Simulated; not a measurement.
With DFT-PBE with PAW potentials, SiC in the rock salt structure (Fm-3m) relaxes to a = 4.055 Å. C has 6 nearest neighbours from 2.03 Å (octahedral). Its formation energy from the elements is 0.53 eV/atom, with no fitted shifts.

Electronic character: metallic (no gap).

An equation-of-state fit gives a bulk modulus of 244 GPa.

This is a known high-pressure phase of the composition, computed here at zero pressure and temperature. The cell was relaxed with PBE under the symmetry of its start; whether a distortion lowers the energy is not shown. Its formation energy is positive at this level, so the cell may be metastable or incomplete. The references are the lowest solids computed at this level, not always the standard phases.

Potentials: the earlier of the program's two PAW sets.
